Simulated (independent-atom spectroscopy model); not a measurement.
X-ray reflectivity of Ag / In / SiO₂

Model calculation of the specular X-ray reflectivity by Parratt recursion with Névot-Croce roughness and Henke factors; no beam divergence or background; θ is the grazing angle of incidence, not 2θ. Photon energy 8047.8 eV; layers from the top.

```
layer  density (g/cm³)  thickness (nm)  roughness of its top (nm)
   Ag             9.72            1.64                       0.46
   In             6.34            2.41                       0.55
 SiO₂              2.2       substrate                        0.8
```

| θ (°) | log₁₀ R |
| --- | --- |
| 0.1 | -0.03 |
| 0.15 | -0.04 |
| 0.2 | -0.07 |
| 0.25 | -0.36 |
| 0.3 | -0.54 |
| 0.35 | -0.71 |
| 0.4 | -0.86 |
| 0.45 | -1.02 |
| 0.5 | -1.17 |
| 0.55 | -1.32 |
| 0.6 | -1.47 |
| 0.65 | -1.63 |
| 0.7 | -1.79 |
| 0.75 | -1.95 |
| 0.8 | -2.12 |
| 0.85 | -2.28 |
| 0.9 | -2.44 |
| 0.95 | -2.59 |
| 1 | -2.73 |
| 1.05 | -2.85 |
| 1.1 | -2.96 |
| 1.15 | -3.04 |
| 1.2 | -3.11 |
| 1.25 | -3.18 |
| 1.3 | -3.24 |
| 1.35 | -3.30 |
| 1.4 | -3.36 |
| 1.45 | -3.43 |
| 1.5 | -3.50 |
| 1.55 | -3.58 |
| 1.6 | -3.66 |
| 1.65 | -3.76 |
| 1.7 | -3.86 |
| 1.75 | -3.96 |
| 1.8 | -4.07 |
| 1.85 | -4.19 |
| 1.9 | -4.31 |
| 1.95 | -4.43 |
| 2 | -4.55 |
| 2.05 | -4.67 |
| 2.1 | -4.79 |
| 2.15 | -4.91 |
| 2.2 | -5.02 |
| 2.25 | -5.13 |
| 2.3 | -5.23 |
| 2.35 | -5.32 |
| 2.4 | -5.42 |
| 2.45 | -5.50 |
| 2.5 | -5.59 |
| 2.55 | -5.67 |

The reflectivity stays below one half from 0.25° on. Away from its ends the grid shows no minima deeper than 0.02 in log₁₀ R, and log₁₀ R is -5.7 at 2.55°.
